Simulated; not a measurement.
Here is the system:

WS2:
```
CELL_PARAMETERS angstrom
      3.17204     0.00000     0.00000
     -1.58602     2.74707     0.00000
      0.00000     0.00000    12.55222
ATOMIC_POSITIONS crystal
  W  0.33333 0.66667 0.25000
  W  0.66667 0.33333 0.75000
  S  0.33333 0.66667 0.62566
  S  0.66667 0.33333 0.37434
  S  0.66667 0.33333 0.12566
  S  0.33333 0.66667 0.87434
```

This is the r²SCAN+D4-relaxed structure.

Q: All from DFT-r²SCAN+D4 with PAW potentials, unless another level is named. Give the electronic dielectric constant ε∞ (DFPT).

A: 13.2 (xx = yy), 5.31 (zz).

Q: What about the Born charges (a third of the trace)?

A: W -0.38, S +0.19 e.

Q: And the Bader charges?

A: W +1.46, S -0.73 e.

Space group P6_3/mmc. The r²SCAN+D4 relaxation kept the symmetry of its start; phonons on a q-mesh show no instability. The run is not spin-polarised. Spin–orbit coupling is left out wherever it is not named.

Potentials: the earlier of the program's two PAW sets. The files were generated under PBE; for other functionals the program regenerates the frozen cores, and for LDA and PBEsol the local potential too.
